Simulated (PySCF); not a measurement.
# HITe (SMILES [TeH]I): values from several kinds of calculation

**Molecular properties.** Dipole moment: 1.27 D (HF/def2-TZVPD, PySCF) [1]. Dipole moment: 1.26 D (M06-2X/def2-TZVPD, PySCF) [1]. Highest occupied level: -8.72 eV (HF/def2-TZVPD, PySCF) [1]. Highest occupied level: -7.55 eV (M06-2X/def2-TZVPD, PySCF) [1]. Mean static polarisability: 77.3 bohr³ (HF/def2-TZVPD, PySCF) [1]. Mean static polarisability: 77.4 bohr³ (M06-2X/def2-TZVPD, PySCF) [1]. Orbital gap: 8.76 eV (HF/def2-TZVPD, PySCF) [1]. Orbital gap: 5.52 eV (M06-2X/def2-TZVPD, PySCF) [1].

[1] gas phase, geometry PBE0-D3(BJ)/def2-TZVP.

Levels differ between rows, so values are not all on one footing.
